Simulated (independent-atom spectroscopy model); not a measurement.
**Electron backscattering and penetration of NdCoSi**

Material: NdCoSi, density 6.756 g/cm³ (from a DFT-relaxed cell). Simulated by single-scattering Monte Carlo in a thick homogeneous target (6000 tracks per energy, so values carry statistical noise): Dirac partial-wave elastic cross sections of free atoms and continuous slowing down by the Joy-Luo formula, without straggling or secondary electrons. Tracks are followed down to 3 % of the beam energy or 100 eV, whichever is larger.

Input settings:

```yaml
task: "sem"
elements: ["Nd", "Co", "Si"]
counts: [1, 1, 1]
density: 6.756   # g/cm^3
beam_energy: [2, 7, 15]   # keV
tilt: 70   # deg
```

Beam tilt 70° from the normal.

| beam (keV) | backscatter coefficient | mean exit energy / beam energy | depth holding 99 % of tracks (nm) | median deposition depth (nm) | radius holding 90 % of exits (nm) |
| --- | --- | --- | --- | --- | --- |
| 2 | 0.59 | 0.76 | 36 | 7.1 | 23 |
| 7 | 0.61 | 0.82 | 220 | 54 | 130 |
| 15 | 0.64 | 0.83 | 760 | 190 | 440 |

Run: 0.67 s of CPU time on 1 thread of Intel(R) Xeon(R) Processor @ 2.60GHz (shared host), peak memory 0.87 GiB.
